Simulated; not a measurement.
Computed with an electronic-structure code (plane waves, PAW, 600 eV cutoff): PBEsol, scalar-relativistic, no spin polarisation, Γ-centred 10×10×10 mesh, 0.05 eV Gaussian smearing; PAW files: the program's generated set soft_2.

The calculation on XPb3, where X is one element, gave:

```yaml
Space_group: I4/mmm (No. 139)
Conventional_cell: a = 4.925 Å, b = 4.925 Å, c = 10.277 Å, α = 90.00°, β = 90.00°, γ = 90.00°
Volume: 31.16 Å³/atom
Band_gap: zero (metallic)
Density_of_states_at_the_Fermi_level: 0.66 states/(eV·atom)
f_electrons_orthogonalised_atomic_orbitals: X 0.47
Formation_energy_from_the_elements_0_K_uncorrected: -0.36 eV/atom
```

Sites: X on 2a, Pb on 2b, Pb on 4d.

Q: Which element is X?
A. Ra
B. Ac
C. Pa
D. Fr

A: B. X is Ac, so the compound is AcPb3.

The cell came from substitution into a structure type; no database entry of this phase was matched, which doesn't show that none exists.

For elements this heavy, spin–orbit coupling would shift levels and gaps; it isn't included here.

Cost: the PBEsol single point behind this (4 atoms in its input) took 68 s on 4 threads (processor not recorded). The program was a development build.
